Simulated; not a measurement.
## CmSb in the CsCl-type structure

Level of theory: DFT, PBEsol, scalar-relativistic, collinear spin; plane waves to 420 eV with PAW datasets, 8×8×8 k-mesh, Gaussian smearing of 0.05 eV. The datasets are the program's generated set soft_2.

```
Cm Sb
1.0
     3.75575    0.00000    0.00000
     0.00000    3.75575    0.00000
     0.00000    0.00000    3.75575
Cm Sb
1 1
Direct
  0.00000 0.00000 0.00000
  0.50000 0.50000 0.50000
```

This is a trial structure: such lanthanide and actinide compounds mostly take the rock-salt structure.

Magnetic state: ferromagnetic, site spin moments Cm 6.77; Sb -0.14 μB.

Path: Γ–X–M–Γ–R–X | R–M, with Γ = (0.000, 0.000, 0.000), X = (0.000, 0.500, 0.000), M = (0.500, 0.500, 0.000), R = (0.500, 0.500, 0.500) in reciprocal vectors of the calculation's cell.

Q: Is it a metal or an insulator, and if it has a gap, where are the band edges on this path?

A: A metal: bands cross the Fermi level.

Bands as a text map, energy in eV from the Fermi level (dashes), each leg drawn with the same width, + spin up, o spin down, # both:
```
  5.57 |  oo#o##o +o + +#  +o  o        +++#      o  
  5.14 |ooo+   +++o      o  oo#o#   o     #+oo       
  4.71 |  +  o   o+##   +  o+      o o   o   oo   +  
  4.29 | #+++++++ o o  ooooo# o+    + o    +++ o   o 
  3.86 |#++        #+oo  +o +#+++ oo #ooo#+  +# o   o
  3.43 | +  o+   +  #+ +#o ++ +  o + ++        + o + 
  3.00 |+         +  ##o ++o +   o   + o        + oo#
  2.57 |   o       +  +  +  o  oo+#+  #+#+    +o +  +
  2.14 |ooo +       +# #+  +ooo        oo         #+ 
  1.71 |  oo        o + ooooo o  +    ++ o      oo ++
  1.29 |+  +ooooooooo#o#o   +++##o#ooooo#oooooo#ooooo
  0.86 |o##ooooooooo#ooooooo#oooooooooo##ooooooooo#oo
  0.43 |  #oooooo  o    ##o## oo oo    oo oo    #    
  0.00 |ooo##----+++oooo#+++oo+---------++-------o-oo
 -0.43 |  ooo######o+oo  oooo            ###     +ooo
 -0.86 | o+++ ++#      +    o o        +o #+         
 -1.29 |++       #   +     o+++#       o  +     +o+  
 -1.71 |  #       #+  +   ##   #+++   +  #         ++
 -2.14 |           o#++++#      o# + +  +     ++o +++
 -2.57 |+++#+++++++++####+++++++ o#+++#+#+++++++++###
 -3.00 |+++++++++++++#+#++#++++++++++++#+++++++#+#+++
 -3.43 |   +o      +#+++#o+     ++#o o##+     o#o++++
 -3.86 |           o+   ++        +#o#++o   oo#++    
 -4.29 |    +o     +               +++  +   +++      
 -4.71 |     +    o                      o           
 -5.14 |      o oo+                      +o          
 -5.57 |      +#++                        +#         
 -6.00 |                                             
        Γ      X      M      Γ      R      XR       M
```

Formal charges Cm³⁺, Sb³⁻ leave Cm³⁺ with an open 5f⁷ shell. The run still finds no gap: within 0.1 eV of the Fermi level the projected states are 59 % Cm 6d, 28 % Sb 5p.

Without a U the 5f levels of Cm lie too near the Fermi level, so their share of the states there, and what hangs on it, is overstated. No spin–orbit coupling, a notable omission for heavy elements. Site moments are of spin, integrated over atomic spheres. Only parallel moments were tried, so the real magnetic order may be another.

The run behind this (2 atoms in its input, 2 SCF iterations) needed 12 s of wall time on 4 threads of Arm Neoverse N1. Launch command: `dft run input.yaml --threads 4 --pin off --max-ram 4096MiB --backend cpu --events-out ev --progress --plain --runs-dir out`. The host was shared, so the time is rough. The program was a development build.
